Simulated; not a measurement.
According to the unnamed program at the PBEsol level (PAW), O in the α-O2 structure (C2/m) relaxes to a = 3.486 Å, b = 3.505 Å, c = 4.508 Å, β = 109.7°.

The Kohn–Sham gap is 1.17 eV (direct). The magnetic state found is antiferromagnetic.

The cell was relaxed with PBEsol under the symmetry of its start, as lowered by the spin order. The final state is antiferromagnetic, chosen from 5 collinear starts compared on coarse meshes (ties went to the first, and starts can fall back to one state), not a proven ground state. Textbook magnetic order: antiferromagnetic. The substance is a gas or liquid at ambient conditions; this is its low-temperature solid. No Hubbard U is applied. A crystal of weakly bound molecules computed without a dispersion correction: the cell and the soft elastic constants depend strongly on that.

Potentials: the earlier of the program's two PAW sets. The files were generated under PBE; for other functionals the program regenerates the frozen cores, and for LDA and PBEsol the local potential too.
